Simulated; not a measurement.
ZnGeO2: competing structures

All numbers below come from DFT PBE, scalar-relativistic, plane waves, PAW. Settings: cutoff 420 eV, Γ-centred meshes spaced at most about 0.3 Å⁻¹, and about 0.25 Å⁻¹ or finer for metals (2π included), Gaussian smearing. No spin polarisation.

Energies over the elements count from the elements' standard structures at the same level (O₂ as a molecule), with no fitted energy shifts.

All energies are static (0 K, no zero-point motion). Only the structures computed here compete, so a lower one can exist. Weakly bound directions are ill-defined at this level, which has no dispersion term (P4/mmm at 17.1 Å³/atom, R-3m, P6/mmm), and this can change margins and order among such cells. Kohn–Sham gaps at this level usually fall short of measured ones. The zero gap of P-4m2, P4/mmm at 17.1 Å³/atom, P4/mmm at 11.0 Å³/atom, P4/mmm at 11.1 Å³/atom may come from the functional, which often closes small gaps.

Invented guesses were relaxed alike, and ends that match in structure were merged. ΔE counts from the first row. Coordination counts O atoms around Ge and Zn (those within 1.25 times the shortest such distance or 1.15 times the sum of covalent radii, 1.27 where that leaves under three; the shortest distance is added where it exceeds 1.18 times the sum of covalent radii). The ends were matched against large subsets of the Crystallography Open Database and the Materials Project, so a missing match doesn't prove that a structure is unreported.

| # | reached from | type and space group | atoms | Å³/atom | coordination | ΔE (meV/atom) | gap on mesh (eV) | in databases |
| --- | --- | --- | --- | --- | --- | --- | --- | --- |
| 1 | a relaxed cell, shaken at random and relaxed again | C2 (No. 5) | 4 | 14.2 | Zn 4, Ge 2 | 0 | 1.72 | no match |
| 2 | CdHgSe2 type (P-4m2) | P-4m2 (No. 115) | 4 | 14.4 | Zn 4, Ge 4 from 2.2 Å | 160 | 0.00 | no match |
| 3 | random cell | P4/mmm (No. 123) | 4 | 17.1 | Zn 4, Ge 4 | 481 | 0.00 | no match |
| 4 | random cell | R-3m (No. 166) | 4 | 13.4 | Zn 2, Ge 2 | 546 | 1.56 | no match |
| 5 | random cell | P6/mmm (No. 191) | 4 | 40.0 | Zn 2, Ge 2 | 599 | 1.81 | no match |
| 6 | AlCuPd2 type (P4/mmm) | P4/mmm (No. 123) | 4 | 11.0 | Zn 8 from 2.4 Å, Ge 8 from 2.5 Å | 688 | 0.00 | no match |
| 7 | TiAl2Zn type (P4/mmm) | P4/mmm (No. 123) | 4 | 11.1 | Zn 8 from 2.4 Å, Ge 8 from 2.4 Å | 722 | 0.00 | no match |
| 8 | random cell | P4/mmm (No. 123) | 4 | 18.0 | Zn 4, Ge 8 from 3.1 Å | 1468 | 0.00 | no match |

The lowest: Space group C2 (No. 5), monoclinic, a = 5.140 Å, b = 4.551 Å, c = 5.079 Å, β = 107.0°. Around Zn lie 4 O at 2.02–2.03 Å; Ge has 2 O at 1.88 Å; O is surrounded by 1 Ge at 1.88 Å and 2 Zn at 2.02–2.03 Å. Its energy over the elements is −1.135 eV/atom. A negative formation energy is needed for stability but isn't enough: competing phases decide. An observed structure of this formula, if there is one, may be missing.

```yaml
crystal:
  lattice:
    - [2.56998, -2.27528, 0.00000]
    - [2.56998, 2.27528, 0.00000]
    - [-1.48401, 0.00000, 4.85704]
  atoms:
    - { symbol: Zn, position: [0.50935, 0.49065, 0.00000] }
    - { symbol: Ge, position: [0.98960, 0.01040, 0.50000] }
    - { symbol: O, position: [0.06922, 0.56989, 0.21952] }
    - { symbol: O, position: [0.43011, 0.93078, 0.78048] }
```

The second: Space group P-4m2 (No. 115), tetragonal, a = 3.432 Å, c = 4.897 Å. Zn is surrounded by 4 O at 2.02 Å; Ge is surrounded by 4 O at 2.20 Å; O has 2 Zn at 2.02 Å and 2 Ge at 2.20 Å. Counting O atoms around Ge and Zn, the first has Zn 4, Ge 2 and the second has Zn 4, Ge 4 from 2.2 Å. Shaken at random and relaxed again, row 2 falls into row 1, 160 meV/atom lower, so it is a saddle point or a shallow minimum. Cells without such a test can be saddle points. Some structure types and database cells were kept out of the candidates from the start, so a known form may be missing.
